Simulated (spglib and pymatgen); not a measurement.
Sr(AgGe)$_{2}$ in I4/mmm

Space group I4/mmm (No. 139); a = 4.4624 Å, b = 4.4624 Å, c = 10.7953 Å, α = 90.00°, β = 90.00°, γ = 90.00°

```
atom  site  symmetry       x       y       z
----  ----  --------  ------  ------  ------
Sr      2a     4/mmm  0.0000  0.0000  0.0000
Ag      4d      -4m2  0.0000  0.5000  0.2500
Ge      4e       4mm  0.0000  0.0000  0.3869
```

Q: How many optical modes are there at Γ, of which symmetry, and which show in IR and Raman spectra?

A: Point group 4/mmm, 5 atoms in the primitive cell, 15 modes. Γ = A1g + B1g + 2Eg + 3A2u + 3Eu. Acoustic: A2u + Eu. IR active: 2A2u + 2Eu. Raman active: A1g + B1g + 2Eg. Silent: none. (Labels as in phonopy's character tables, standard setting.)

Coordinates from mp-7879 of the Materials Project (computed, not measured). (spglib and pymatgen; tolerance 0.01 Å.)
